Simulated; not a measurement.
RuF2: collinear spin orders tried at one geometry (relaxed with PBE), each a single point on a coarse k-mesh and not all checked for lower states; arrows give the direction of each atom's spin.

A (0 ↑ 0 0 ↓ 0):
```yaml
crystal:
  lattice:
    - [3.10145, 0.00000, 0.00000]
    - [0.00000, 5.37187, 0.00000]
    - [0.00000, 0.00000, 32.00000]
  atoms:
    - { symbol: F, position: [0.50000, 0.16667, 0.45708] }
    - { symbol: Ru, position: [0.00000, 0.00000, 0.50000] }
    - { symbol: F, position: [0.50000, 0.16667, 0.54292] }
    - { symbol: F, position: [0.00000, 0.66667, 0.45708] }
    - { symbol: Ru, position: [0.50000, 0.50000, 0.50000] }
    - { symbol: F, position: [0.00000, 0.66667, 0.54292] }
```

B (0 ↑ 0):
```yaml
crystal:
  lattice:
    - [3.10145, 0.00000, 0.00000]
    - [-1.55072, 2.68593, 0.00000]
    - [0.00000, 0.00000, 32.00000]
  atoms:
    - { symbol: F, position: [0.33333, 0.66667, 0.45708] }
    - { symbol: Ru, position: [0.00000, 0.00000, 0.50000] }
    - { symbol: F, position: [0.33333, 0.66667, 0.54292] }
```

Q: Order them by energy (lowest first) at the level PBE in a plane-wave PAW code.

A: B (0 meV/atom), A (110 meV/atom)

Space group P-6m2 (1H MX2-type). The layer was typed in or built on a layer type; whether it exists free-standing was not checked. The cell was relaxed with PBE under the symmetry of its start; its stability against distortions is not shown here. The runs shown start from the spins given; the last run of the workflow is ferromagnetic, chosen from 2 collinear starts compared on coarse meshes (ties went to the first, and starts can fall back to one state), not a proven ground state. No Hubbard U is applied.

Potentials: the later of the program's two PAW sets.
